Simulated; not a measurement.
**Al3Cu2 and its competing phases**

Computed with DFT PBE, scalar-relativistic, plane waves, PAW. Settings: cutoff 420 eV, Γ-centred meshes spaced at most about 0.3 Å⁻¹, and about 0.25 Å⁻¹ or finer for metals (2π included), Gaussian smearing. No spin polarisation.

Formation energies are uncorrected and refer to the elements' standard structures at the same level.

All energies are static (0 K, no zero-point motion).

The competitors are the elements and 6 reference phases of this chemical system (from databases or known types: Al2Cu, Al3Cu, Al3Cu2, Al4Cu9, AlCu, AlCu3), relaxed at the same level; other known phases may be missing.

The candidate was reached from: Al and Cu ordered on hcp sites.

```yaml
crystal:
  lattice:
    - [2.82698, 0.00000, 0.00000]
    - [-1.41349, 2.44824, 0.00000]
    - [0.00000, 0.00000, 20.80325]
  atoms:
    - { symbol: Al, position: [0.33333, 0.66667, 0.05565] }
    - { symbol: Al, position: [0.33333, 0.66667, 0.25000] }
    - { symbol: Al, position: [0.33333, 0.66667, 0.44435] }
    - { symbol: Al, position: [0.66667, 0.33333, 0.75000] }
    - { symbol: Al, position: [0.66667, 0.33333, 0.94435] }
    - { symbol: Al, position: [0.66667, 0.33333, 0.55565] }
    - { symbol: Cu, position: [0.33333, 0.66667, 0.65329] }
    - { symbol: Cu, position: [0.33333, 0.66667, 0.84671] }
    - { symbol: Cu, position: [0.66667, 0.33333, 0.15329] }
    - { symbol: Cu, position: [0.66667, 0.33333, 0.34671] }
```

Task: Into what would it decompose?

Result: Its formation energy is -0.059 eV/atom. The lowest competing mixture at this composition is this:

```
phase      space group             source  share of atoms  ΔE_f (eV/atom)
 AlCu      P-1 (No. 2)  Materials Project          0.4000          -0.220
Al2Cu  Fm-3m (No. 225)  Materials Project          0.6000          -0.185
```

The mixture lies at -0.199 eV/atom, and the candidate lies 140 meV/atom above it. The candidate matches no cell in the subsets of the Crystallography Open Database and the Materials Project at hand. It is metastable at best. Whether it is a true minimum wasn't tested by phonons.
